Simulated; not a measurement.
VO$_{2}$ in space group Pa-3 (No. 205; V on 4a, O on 8c) at seven volumes, DFT-PBEsol with PAW potentials, shape and atoms relaxed at each. One row is withheld.

| V (Å³/atom) | P (GPa) |
|---|---|
| 8.084 | 32.24 |
| 8.350 | 19.72 |
| 8.617 | 9.10 |
| 8.883 | -0.01 |
| 9.150 | ? |
| 9.416 | -14.31 |
| 9.683 | -19.87 |

**Question.** Fit the shown pressures and predict the withheld one.

**Answer.** Third-order Birch–Murnaghan: P = (3/2)B₀(x^(7/2) − x^(5/2))[1 + (3/4)(B′ − 4)(x − 1)] with x = (V₀/V)^(2/3). Least squares on the six rows gives V₀ = 8.883 Å³/atom, B₀ = 278.3 GPa, B′ = 4.35. At V = 9.150, x = 0.9805 and P = -7.73 GPa. The run itself gave -7.74 GPa.

The start of the workflow was typed in or built on a structure type; neither database checked (COD, Materials Project) lists it. COD files the formula under space group No. 10, 12, 14, 136. Whether it is the stable phase at ambient conditions was not checked. The cell was relaxed with PBEsol under the symmetry of its start; whether a distortion lowers the energy is not shown. Magnetic state: ferromagnetic, chosen from 2 collinear starts compared on coarse meshes (ties went to the first, and starts can fall back to one state), not a proven ground state. The volume moved by -25 % from the start of the relaxation. No Hubbard U is applied.

Potentials: the earlier of the program's two PAW sets. The files were generated under PBE; for other functionals the program regenerates the frozen cores, and for LDA and PBEsol the local potential too.
